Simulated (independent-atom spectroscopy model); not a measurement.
Tb₂Si₃: calculated X-ray and electron spectroscopy data

Density 6.651 g/cm³ (from a DFT-relaxed cell); formula mass 402 g/mol; mass fractions Tb 79.0 %, Si 21.0 %.

**Photoelectron survey.** Simulated survey. Each area is atoms × Dirac-Hartree-Slater cross section × dipole angular factor (unpolarised light) × TPP-2M mean free path, with flat transmission and tabulated elemental binding energies, so there are no chemical shifts. The TPP-2M gap parameter is set to 0, which shortens the paths if the solid is an insulator. Listed are full shells bound by more than 14 eV, with kinetic energy above 150 eV and area above 1 % of the strongest (a doublet is listed only if both partners pass the cuts on binding and kinetic energy, and then whole if its stronger partner passes 1 %); Auger lines and the 2s levels of N, O and F are left out, and shallow levels are bands in real solids.

Conditions: photon energy 1486.7 eV, 45° between source and analyser.

| binding energy (eV) | assignment | relative intensity |
| --- | --- | --- |
| 22.6 | Tb 5p3/2 | 3.2 |
| 28.7 | Tb 5p1/2 | 1.6 |
| 45.6 | Tb 5s | 1.6 |
| 99.2 | Si 2p3/2 | 5.1 |
| 99.8 | Si 2p1/2 | 2.6 |
| 149.7 | Si 2s | 7.7 |
| 150.5 | Tb 4d | 64.3 |
| 284.1 | Tb 4p3/2 | 21.0 |
| 322.4 | Tb 4p1/2 | 9.5 |
| 396.0 | Tb 4s | 7.2 |
| 1241.1 | Tb 3d5/2 | 100.0 |
| 1276.9 | Tb 3d3/2 | 64.5 |

**Photon attenuation.** Mixture-rule values, computed from tabulated elemental coefficients (Elam et al. 2002): photoabsorption, coherent and incoherent scattering.

```tsv
hν (keV)	μ/ρ (cm²/g)	half-value layer (mm)	photo (%)	coherent (%)	incoherent (%)
4.87	379.2	0.00275	98.6	1.4	0.0
10	229.6	0.00454	98.7	1.3	0.0
70.6	6.410	0.163	94.8	3.4	1.8
100	2.610	0.399	91.1	4.6	4.3
101	2.543	0.410	90.9	4.6	4.5
140.5	1.103	0.945	84.3	5.9	9.8
150	0.9398	1.11	82.5	6.2	11.3
356	0.1685	6.18	43.5	7.0	49.5
511	0.1081	9.64	27.2	5.4	67.4
661.7	0.08490	12.3	18.8	4.2	77.0
```

**Electron mean free paths.** Calculated: TPP-2M for λ, Dirac partial waves of free atoms for elastic scattering, and the effective attenuation length L = λ(1 − 0.738 ω), ω being the single-scattering albedo. The TPP-2M gap parameter is set to 0, which shortens the paths if the solid is an insulator. Both formulas are extrapolated above 2 keV.

TPP-2M valence count per formula unit: 30; free-electron plasmon energy 20.3 eV.

```tsv
energy (eV)	inelastic λ (nm)	elastic (nm)	transport (nm)	albedo	attenuation length (nm)
100	0.495	0.261	1.07	0.316	0.380
260	0.758	0.449	1.95	0.280	0.602
300	0.826	0.486	2.09	0.283	0.654
434	1.05	0.596	2.71	0.279	0.833
1000	1.91	0.955	5.74	0.249	1.56
1200	2.19	1.06	7.08	0.236	1.81
2000	3.27	1.45	13.1	0.200	2.78
3000	4.52	1.87	22.2	0.169	3.96
```
